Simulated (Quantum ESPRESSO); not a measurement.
# How field gradients follow strain in NaBH4 (P-42₁c)

```
NaBH4
1.0
    4.27632     0.00000     0.00000
    0.00000     4.27632     0.00000
    0.00000     0.00000     5.79883
Na B H
2 2 8
Direct
  0.50000   0.50000   0.50000
  0.00000   0.00000   0.00000
  0.50000   0.50000   0.00000
  0.00000   0.00000   0.50000
  0.99152   0.23412   0.37901
  0.23412   0.00848   0.62099
  0.00848   0.76588   0.37901
  0.76588   0.99152   0.62099
  0.49152   0.26588   0.12099
  0.73412   0.49152   0.87901
  0.50848   0.73412   0.12099
  0.26588   0.50848   0.87901
```
The cell was made here from a computed Materials Project entry: atoms relaxed in the unchanged cell (PBE without dispersion, pw.x of a modified build of Quantum ESPRESSO, symmetry kept). The parent is NaBH4 in P-42₁c; whether this form has been observed was not checked. Stability against distortions was not tested.

The last row's change in full: strained by +2 % along the unique axis and by -1 % across it, atoms relaxed (PBE, pw.x of Quantum ESPRESSO); the other rows go along the same path.

Method: field gradients by the PAW reconstruction of the field gradient on a scalar-relativistic PBE ground state (Quantum ESPRESSO, JTH datasets), 30 Ha, k-mesh 5×5×4 through Γ. Values are those of the named site's first atom. Cores are frozen. Against all-electron runs on small test molecules, this scheme's |Vzz| missed by +19 % on B, −3 to +1 % on H. Na had no test against all-electron runs.

Unchanged cell: Vzz Na (a.u.) = -0.038.

### Question
How do these values move along the path (axial strain (%): -2, +2)?

### Answer
```
axial strain (%)  Vzz Na (a.u.)
----------------  -------------
-2                       -0.066
0                        -0.038
+2                       -0.011
```

As single numbers, gradients under 0.02 a.u. lie near what cutoff and mesh leave (some 0.003 a.u. in our sweeps); these rows share cutoff and mesh counts, so their differences are steadier.
